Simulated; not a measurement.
A starting guess for C:

```
CELL_PARAMETERS angstrom
      0.00000     3.76000     3.76000
      3.76000     0.00000     3.76000
      3.76000     3.76000     0.00000
ATOMIC_POSITIONS crystal
  C  0.57060 0.28820 0.57060
  C  0.96180 0.67940 0.67940
  C  0.57060 0.57060 0.28820
  C  0.67940 0.96180 0.67940
  C  0.57060 0.57060 0.57060
  C  0.67940 0.67940 0.67940
  C  0.28820 0.57060 0.57060
  C  0.67940 0.67940 0.96180
```

Q: What pressure and largest force component does r²SCAN in a plane-wave PAW code find here?

A: -3.3 GPa and 0.22 eV/Å.

Q: Cell and atoms are relaxed under the start's symmetry. What changes?

A: The volume shrinks by 1.9 % and the energy changes by -3 meV/atom; space group Fd-3m. Structure at the end of this first relaxation, on a coarse k-mesh:
```
CELL_PARAMETERS angstrom
      0.00000     3.73664     3.73664
      3.73664     0.00000     3.73664
      3.73664     3.73664     0.00000
ATOMIC_POSITIONS crystal
  C  0.57047 0.28859 0.57047
  C  0.96141 0.67953 0.67953
  C  0.57047 0.57047 0.28859
  C  0.67953 0.96141 0.67953
  C  0.57047 0.57047 0.57047
  C  0.67953 0.67953 0.67953
  C  0.28859 0.57047 0.57047
  C  0.67953 0.67953 0.96141
```

The start of the workflow was typed in or built on a structure type. Its sites differ from those of the usual phase in this space group: another stacking or structure type. Symmetry was held in the r²SCAN relaxation; whether a distortion lowers the energy is not shown.

Potentials: the later of the program's two PAW sets.
